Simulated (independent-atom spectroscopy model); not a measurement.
# X-ray reflectivity of La / Ag / InP / TiO₂ / SiC

Calculated: specular X-ray reflectivity by Parratt recursion with Névot-Croce roughness and Henke factors; no beam divergence or background; θ is the grazing angle of incidence, not 2θ. Photon energy 6930.3 eV; layers from the top.

```tsv
layer	density (g/cm³)	thickness (nm)	roughness of its top (nm)
La	5.66	48.3	0.35
Ag	10.38	10.5	0.14
InP	4.38	2.56	0.71
TiO₂	3.62	48.3	0.4
SiC	3.21	substrate	0.43
```

(θ (°), log₁₀ R): (0.060, -0.03), (0.070, -0.04), (0.080, -0.05), (0.090, -0.05), (0.100, -0.06), (0.110, -0.06), (0.120, -0.07), (0.130, -0.08), (0.140, -0.08), (0.150, -0.09), (0.160, -0.10), (0.170, -0.11), (0.180, -0.12), (0.190, -0.12), (0.200, -0.13), (0.210, -0.14), (0.220, -0.16), (0.230, -0.17), (0.240, -0.18), (0.250, -0.19), (0.260, -0.21), (0.270, -0.23), (0.280, -0.25), (0.290, -0.27), (0.300, -0.30), (0.310, -0.33), (0.320, -0.37), (0.330, -0.41), (0.340, -0.47), (0.350, -0.54), (0.360, -0.61), (0.370, -0.69), (0.380, -0.78), (0.390, -0.87), (0.400, -0.95), (0.410, -0.99), (0.420, -1.04), (0.430, -1.13), (0.440, -1.28), (0.450, -1.40), (0.460, -1.39), (0.470, -1.29), (0.480, -1.26), (0.490, -1.34), (0.500, -1.56), (0.510, -1.89), (0.520, -1.98), (0.530, -1.69), (0.540, -1.50), (0.550, -1.45)

The reflectivity stays below one half from 0.31° on. Away from its ends the grid shows 2 minima deeper than 0.02 in log₁₀ R, and log₁₀ R is -1.5 at 0.55°.
